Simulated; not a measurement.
ThTi3

Computed with an electronic-structure code (plane waves, PAW, 420 eV cutoff): PBEsol, scalar-relativistic, no spin polarisation, 8×8×8 k-mesh, Gaussian smearing of 0.05 eV. The datasets are the program's generated set soft_2.

```
Th Ti
1.0
     0.00000    3.37411    3.37411
     3.37411    0.00000    3.37411
     3.37411    3.37411    0.00000
Th Ti
1 3
Direct
  0.00000 0.00000 0.00000
  0.25000 0.25000 0.25000
  0.75000 0.75000 0.75000
  0.50000 0.50000 0.50000
```

The chain of runs began from a structure of the Materials Project database, expanded in volume; all values here are this work's own. Such entries can be computed or ordered models and not known phases.

Cell and atoms are those of this level's equilibrium.

The cell has space group Fm-3m (read at 0.01 Å). In it the stress is -0.05, -0.05, -0.05, 0.00, 0.00, 0.00 GPa and the largest force component 0.000 eV/Å. Each change below starts from this cell, without further relaxation. Stress is in GPa, positive in compression, in the order xx, yy, zz, yz, xz, xy; energies are counted from the cell above and are free energies with the smearing's entropy, which match forces and stress in a metal.

Q: What happens when atom 3 (Ti) is moved by 0.12 Å along x?

A: The energy changes by 28.0 meV per cell, and the force on it along the shift is -0.464 eV/Å (−F/u = 3.87 eV/Å²). Stress: 0.03, 0.27, 0.27, 0.55, 0.00, 0.00.
```
atom  Fx (eV/Å)     Fy     Fz
 Th1      0.323  0.000  0.000
 Ti2     -0.154  0.000  0.000
 Ti3     -0.464  0.000  0.000
 Ti4      0.294  0.000  0.000
```
In a harmonic crystal the energy would rise by −½F·u = ½ × 3.87 × 0.12² eV = 27.9 meV, which matches.

For elements this heavy, spin–orbit coupling would shift levels and gaps; it isn't included here.

Of two timed runs behind this (PBEsol single point; inputs of 4 atoms), the shorter needed 4.2 s of wall time and the longer 5.5 s, on 4 threads (processor not recorded). The program was a development build.
